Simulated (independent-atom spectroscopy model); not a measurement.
**X-ray reflectivity of MgF₂ / Sn / InP**

Calculated: specular X-ray reflectivity by Parratt recursion with Névot-Croce roughness and Henke factors; no beam divergence or background; θ is the grazing angle of incidence, not 2θ. Photon energy 17479.3 eV; layers from the top.

```tsv
layer	density (g/cm³)	thickness (nm)	roughness of its top (nm)
MgF₂	2.8	1.68	0.16
Sn	6.23	7.23	0.21
InP	4.81	substrate	0.54
```

(θ (°), log₁₀ R): (0.100, -0.02), (0.150, -0.44), (0.200, -1.21), (0.250, -2.04), (0.300, -2.75), (0.350, -2.89), (0.400, -3.11), (0.450, -3.61), (0.500, -4.57), (0.550, -5.14), (0.600, -5.02), (0.650, -6.11), (0.700, -5.40), (0.750, -4.81), (0.800, -4.72), (0.850, -4.82), (0.900, -4.85), (0.950, -4.76), (1.000, -4.71), (1.050, -4.76), (1.100, -4.87), (1.150, -4.95), (1.200, -4.99), (1.250, -5.06), (1.300, -5.16), (1.350, -5.30), (1.400, -5.44), (1.450, -5.57), (1.500, -5.72), (1.550, -5.91), (1.600, -6.14), (1.650, -6.39), (1.700, -6.67), (1.750, -7.01), (1.800, -7.37), (1.850, -7.44), (1.900, -7.23), (1.950, -7.03), (2.000, -6.89), (2.050, -6.79)

The reflectivity stays below one half from 0.15° on. Away from its ends the grid shows 4 minima deeper than 0.02 in log₁₀ R, and log₁₀ R is -6.8 at 2.05°.
